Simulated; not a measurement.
A starting guess for BRu:

```yaml
crystal:
  lattice:
    - [2.68950, 0.00000, 0.00000]
    - [0.00000, 2.68950, 0.00000]
    - [0.00000, 0.00000, 2.68950]
  atoms:
    - { symbol: Ru, position: [0.00000, 0.00000, 0.00000] }
    - { symbol: B, position: [0.50000, 0.50000, 0.50000] }
```

Q: What pressure does PBE in a plane-wave PAW code find here?

A: 1.6 GPa.

Q: Cell and atoms are relaxed under the start's symmetry. What changes?

A: The volume grows by 0.5 % and the energy changes by 0 meV/atom; space group Pm-3m. Structure at the end of this first relaxation, on a coarse k-mesh:
```yaml
crystal:
  lattice:
    - [2.69409, 0.00000, 0.00000]
    - [0.00000, 2.69409, 0.00000]
    - [0.00000, 0.00000, 2.69409]
  atoms:
    - { symbol: Ru, position: [0.00000, 0.00000, 0.00000] }
    - { symbol: B, position: [0.50000, 0.50000, 0.50000] }
```

A made-up cell: these elements were put on the sites of a structure type; neither database checked (COD, Materials Project) lists it. Whether it is the stable phase at ambient conditions was not checked. Symmetry was held in the PBE relaxation; whether a distortion lowers the energy is not shown. The run is not spin-polarised.

Potentials: the earlier of the program's two PAW sets.
